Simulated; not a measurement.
The relaxed structure here is a generated cell of PbS: the first start was made by a random draw of sites in a space group, and the end was not matched to a known phase here, so it may be hypothetical. Known forms of PbS include space group No. 225.

One stationary structure of PbS. Space group P4/mmm (No. 123). These are PBE (plane waves to 420 eV, PAW, scalar-relativistic) values and carry that method's errors.

Space group P4/mmm (No. 123); a = 5.804 Å, b = 5.804 Å, c = 5.465 Å, α = 90.00°, β = 90.00°, γ = 90.00°

```
atom  site  symmetry       x       y       z
----  ----  --------  ------  ------  ------
Pb      2f      mmm.  0.0000  0.5000  0.0000
Pb      1b     4/mmm  0.0000  0.0000  0.5000
S       1c     4/mmm  0.5000  0.5000  0.0000
S       1d     4/mmm  0.5000  0.5000  0.5000
S       1a     4/mmm  0.0000  0.0000  0.0000
```

For PbS, the volume per atom comes out as 30.68 Å³ and the band gap is no gap (metallic). The density of states at the Fermi level comes out as about 0.67 states/eV/atom (0.05 eV Fermi–Dirac broadening, 8×8×9 k-mesh) and the shortest distances comes out as Pb–S 2.73 Å; S–S 2.73 Å. The k-mesh is 8×8×9.

Band energies at high-symmetry points (eV from the Fermi level; labels of this space group; no spin-orbit coupling), from −5 eV up to 1.1 eV:

| point | energies |
|---|---|
| Γ | -4.77 -3.79 -3.79 -1.37 -1.37 |
| X | -4.97 -4.96 -4.56 -2.20 -2.13 -1.21 -1.05 0.44 0.61 0.69 1.00 |
| M | -4.86 -2.75 -2.75 -1.92 -1.92 -0.92 -0.92 0.03 0.03 0.35 0.37 |
| Z | -3.61 -3.61 -2.26 -2.03 -2.03 -1.44 -1.23 0.16 0.54 0.54 0.57 |
| R | -4.74 -4.35 -2.33 -2.23 -2.03 -1.78 -1.74 -1.43 -1.43 -1.22 -0.03 |
| A | -3.06 -3.06 -2.52 -2.52 -1.94 -1.43 -1.17 -0.99 -0.99 -0.02 -0.02 0.27 0.53 |

The run was not spin-polarised, so magnetism was not tested.

The run could not lose the symmetry of its start: the end is stationary, and may be a saddle point rather than a minimum.

All atoms sit on sites fixed by symmetry, so only the cell could relax.
